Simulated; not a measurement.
# FeSi structure problem

FeSi: cubic, a = 2.7107 Å, b = 2.7107 Å, c = 2.7107 Å, α = 90.00°, β = 90.00°, γ = 90.00°.

Task: Compute d for (-1 2 3) and (2 1 -1) and their interplanar angle.

Result: d(-1 2 3) = 0.724 Å, d(2 1 -1) = 1.107 Å, angle between normals 109.1°; both lie in the zone [-1 1 -1].

Task: Compute d for (113) and (010) and their interplanar angle.

Result: d(113) = 0.817 Å, d(010) = 2.711 Å, angle between normals 72.5°; both lie in the zone [-3 0 1].

Task: Give the spacings of the planes (221) and (-1 3 0) and the angle between them.

Result: d(221) = 0.904 Å, d(-1 3 0) = 0.857 Å, angle between normals 65.1°; both lie in the zone [-3 -1 8].

Cell and atoms are relaxed ones (HSE06, not spin-polarised, no dispersion term). The cell is a decorated prototype, which may or may not be a known phase. Worked out with spglib and pymatgen to 0.01 Å.
